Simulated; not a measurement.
With DFT-PBE with PAW potentials, ScBi in the rock salt structure (Fm-3m) relaxes to a = 6.032 Å. Sc has 6 nearest neighbours from 3.02 Å (octahedral); Bi has 6 nearest neighbours from 3.02 Å (octahedral). Its formation energy from the elements is -0.68 eV/atom, with no fitted shifts.

Electronic character: metallic (no gap).

The workflow started from a Materials Project entry (that database holds measured and hypothetical structures alike); the Crystallography Open Database copy checked does not list it. With Sc and Bi taken as one species the cell has the higher symmetry Pm-3m, so it may be an ordered model of a mixed-site phase. Whether it is the stable phase at ambient conditions was not checked. The cell was relaxed with PBE under the symmetry of its start; whether a distortion lowers the energy is not shown. The run is not spin-polarised. The references are the lowest solids computed at this level, not always the standard phases. Spin–orbit coupling is left out wherever it is not named.

Potentials: the later of the program's two PAW sets.
